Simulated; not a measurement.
The relaxed structure here is a generated cell of Mn2Si: the first start was made by placing the elements on the sites of a structure type, and the end was not matched to a known phase here, so it may be hypothetical.

One stationary structure of Mn2Si. Method: r2SCAN (plane waves to 500 eV, PAW, scalar-relativistic).

```xyz
3
Lattice="4.0244 0.0000 0.0000 -2.0122 3.4852 0.0000 0.0000 0.0000 2.5040" Properties=species:S:1:pos:R:3 pbc="T T T"
Si     0.0000     0.0000     0.0000
Mn     0.0000     2.3235     1.2520
Mn     2.0122     1.1617     1.2520
```

Q: Determine the symmetry and give the standard cell with its independent sites.

A: Space group P6/mmm (No. 191); a = 4.024 Å, b = 4.024 Å, c = 2.504 Å, α = 90.00°, β = 90.00°, γ = 120.00°

| atom | site | symmetry | x | y | z |
|---|---|---|---|---|---|
| Si | 1a | 6/mmm | 0.0000 | 0.0000 | 0.0000 |
| Mn | 2d | -6m2 | 0.3333 | 0.6667 | 0.5000 |

Q: Give the shortest distances between elements (the closest pairs, up to four, under 3.6 Å).

A: Mn–Mn 2.32 Å; Si–Si 2.50 Å; Mn–Si 2.64 Å.

The volume per atom comes out as 11.71 Å³, the band gap comes out as no gap (metallic) and the density of states at the Fermi level is about 0.52 states/eV/atom (0.05 eV Fermi–Dirac broadening, 13×13×18 k-mesh). The magnetic moment comes out as net 1.35 μB/atom, ferromagnetic.

Spin state reached: ferromagnetic (net 1.35 μB/atom), from parallel starting moments; other spin orders were not run from this start. r2SCAN tends to overstate moments in metals.

The run could not lose the symmetry of its start, so the end can be a saddle point.

All atoms sit on sites fixed by symmetry, so only the cell could relax.
